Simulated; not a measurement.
## CsSrF₃ (Pm-3m), a vibration from a frozen displacement

All numbers below come from DFT PBE, scalar-relativistic, plane waves, PAW. Cutoff 420 eV, Γ-centred 6×6×6 k-points, Gaussian smearing of 0.05 eV. Spin–orbit coupling is left out, which matters for the heavy elements here. No spin polarisation. Energies are free energies at this smearing, counted from the undisturbed cell; pressure is positive in compression.

The starting cell (as given, not relaxed at this level; it stands at 1.6 GPa, and it needn't be the usual structure):

```
CELL_PARAMETERS angstrom
4.76325 0.00000 0.00000
0.00000 4.76325 0.00000
0.00000 0.00000 4.76325
ATOMIC_POSITIONS crystal
Cs 0.00000 0.00000 0.00000
Sr 0.50000 0.50000 0.50000
F 0.00000 0.50000 0.50000
F 0.50000 0.00000 0.50000
F 0.50000 0.50000 0.00000
```

Every Sr atom is moved by x along the Cartesian unit vector (0.000, 0.000, 1.000); the cell and all other atoms stay fixed. The cell's volume is 108.07 Å³; the moved atoms weigh 87.620 u together and the others 189.901 u. Some rows repeat others by symmetry and weren't run.

| x (Å) | ΔE (meV/cell) | total force on the moved atoms along the move (eV/Å) | pressure (GPa) |
| --- | --- | --- | --- |
| -0.3000 | 396.81 | 3.0750 | 3.2832 |
| -0.2625 | 292.32 | 2.5113 | 2.8708 |
| -0.2250 | 207.54 | 2.0218 | 2.5274 |
| -0.1875 | 139.91 | 1.5940 | 2.2469 |
| -0.1500 | 87.36 | 1.2164 | 2.0244 |
| -0.1125 | 48.19 | 0.8783 | 1.8556 |
| -0.0750 | 21.12 | 0.5695 | 1.7374 |
| -0.0375 | 5.24 | 0.2800 | 1.6673 |
| 0.0000 | 0.00 | 0.0000 | 1.6441 |
| 0.0375 | 5.24 | -0.2800 | 1.6673 |
| 0.0750 | 21.12 | -0.5695 | 1.7374 |
| 0.1125 | 48.19 | -0.8783 | 1.8556 |
| 0.1500 | 87.36 | -1.2164 | 2.0244 |
| 0.1875 | 139.91 | -1.5940 | 2.2469 |
| 0.2250 | 207.54 | -2.0218 | 2.5274 |
| 0.2625 | 292.32 | -2.5113 | 2.8708 |
| 0.3000 | 396.81 | -3.0750 | 3.2832 |

Problem. What frequency belongs to this motion?

Solution. The force constant is k = −dF/dx = 7.467 eV/Å², from the parabola through x = -0.0375, 0 and 0.0375. In every cell the moved atoms swing against the rest, so the mass is μ = m₁m₂/(m₁ + m₂) = 59.956 u, and ν̃ = 521.5 cm⁻¹ × √(|k|/μ) = 184 cm⁻¹, at this cell's pressure of 1.6 GPa. The pattern needn't be a normal mode: ν̃² is then a weighted mean of the squared nonzero frequencies at the zone centre of this cell, taken without macroscopic field, so it lies between the lowest and the highest of them.

Problem. How far does the harmonic law reach?

Solution. At x = -0.300 Å, kx²/2 = 336.00 meV against the computed 396.81 meV (+18.1 %): the well stiffens in this direction at large amplitude.

Problem. The pressure changes with x². What does that say about the frequency under compression?

Solution. With E = k(V)x²/2, k ∝ V^(−2γ) and x scaling with the cell as V^(1/3), P − P0 = −∂E/∂V = (2γ − 2/3) ΔE/V. At x = 0.0750 Å, V(P − P0) = 108.07 × 0.09326 / 160.2 eV = 62.91 meV and ΔE = 21.12 meV, so γ = 1/3 + V(P − P0)/(2ΔE) = 1.82. This is the Grüneisen parameter of the motion under uniform scaling of the cell: shrinking the cell evenly by 1 % in volume raises the frequency by about 1.82 %.

Many cubic perovskites lower their energy by tilts or polar distortions; a scan of this one displacement doesn't rule them out.

Timing: 9 of the runs behind this (PBE single point; inputs of 5 atoms) took 3.2 to 11 s of wall time each (median 9.6 s), on one thread (processor not recorded). The program was a development build.
